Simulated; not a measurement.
With the unnamed program at the LDA level (PAW), InP in the wurtzite structure (P6_3mc) relaxes to a = 4.111 Å, c = 6.753 Å. In has 4 nearest neighbours from 2.52 Å (tetrahedral); P has 4 nearest neighbours from 2.52 Å (tetrahedral). Against the elements it lies at -0.21 eV/atom, with no fitted shifts.

The Kohn–Sham gap is 0.64 eV (direct). The valence maximum lies at Γ and the conduction minimum at Γ. The electron mass is 0.050, 0.055, 0.055 mₑ (principal values).

An equation-of-state fit gives a bulk modulus of 70.9 GPa. Without the LO–TO term the highest mode at Γ lies at 334 cm^-1.

The first step of the workflow began from a Materials Project structure, measured or hypothetical; the Crystallography Open Database copy checked does not list it. It is not the phase usual at ambient conditions (space group No. 216). The cell was relaxed with LDA under the symmetry of its start; whether a distortion lowers the energy is not shown. The references are the lowest solids computed at this level, not always the standard phases. Scalar-relativistic: spin–orbit coupling is off unless named, which matters more the heavier the elements.

Potentials: the later of the program's two PAW sets.
